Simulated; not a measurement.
A starting guess for SnC:

```yaml
crystal:
  lattice:
    - [0.00000, 2.52500, 2.52500]
    - [2.52500, 0.00000, 2.52500]
    - [2.52500, 2.52500, 0.00000]
  atoms:
    - { symbol: Sn, position: [0.00000, 0.00000, 0.00000] }
    - { symbol: C, position: [0.25000, 0.25000, 0.25000] }
```

Task: What pressure does PBE in a plane-wave PAW code find here?

Result: 2.9 GPa.

Task: Cell and atoms are relaxed under the start's symmetry. What changes?

Result: The volume grows by 2.2 % and the energy changes by -3 meV/atom; space group F-43m. Structure at the end of this first relaxation, on a coarse k-mesh:
```yaml
crystal:
  lattice:
    - [0.00000, 2.54362, 2.54362]
    - [2.54362, 0.00000, 2.54362]
    - [2.54362, 2.54362, 0.00000]
  atoms:
    - { symbol: Sn, position: [0.00000, 0.00000, 0.00000] }
    - { symbol: C, position: [0.25000, 0.25000, 0.25000] }
```

The start of the workflow was typed in or built on a structure type; neither database checked (COD, Materials Project) lists it. Whether it is the stable phase at ambient conditions was not checked. Symmetry was held in the PBE relaxation; its stability against distortions is not shown here. Its formation energy is positive at this level, so the cell may be metastable or incomplete. Scalar-relativistic: spin–orbit coupling is off unless named, which matters more the heavier the elements.

Potentials: the earlier of the program's two PAW sets.
